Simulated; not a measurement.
SiOs:
```
CELL_PARAMETERS angstrom
      4.74284     0.00000     0.00000
      0.00000     4.74284     0.00000
      0.00000     0.00000     4.74284
ATOMIC_POSITIONS crystal
  Si 0.16335 0.33665 0.66335
  Si 0.33665 0.66335 0.16335
  Si 0.66335 0.16335 0.33665
  Si 0.83665 0.83665 0.83665
  Os 0.87410 0.62590 0.37410
  Os 0.62590 0.37410 0.87410
  Os 0.37410 0.87410 0.62590
  Os 0.12590 0.12590 0.12590
```

Tensor components refer to the Cartesian frame of this cell.

Problem. Give the high-frequency dielectric tensor and the Born effective charge tensors of the independent atoms from DFPT, PBEsol in a plane-wave PAW code.

Solution. 
ε∞:
```
25.2  0.00  0.00
0.00  25.2  0.00
0.00  0.00  25.2
```
Z* of atom 1 (Si), rows: field, columns: displacement, in e:
```
 4.30  -0.41   0.04
-0.04   4.30  -0.41
 0.41  -0.04   4.30
```
Z* of atom 5 (Os), rows: field, columns: displacement, in e:
```
-4.30  -0.02   0.37
-0.37  -4.30  -0.02
 0.02  -0.37  -4.30
```

Space group P2_13. The first step of the workflow began from a Materials Project structure, measured or hypothetical; the Crystallography Open Database files this formula in space group No. 198, but the cells were not matched. Whether it is the stable phase at ambient conditions was not checked. The cell was relaxed with PBEsol under the symmetry of its start; whether a distortion lowers the energy is not shown. The run is not spin-polarised. Spin–orbit coupling is left out wherever it is not named.

Potentials: the later of the program's two PAW sets.
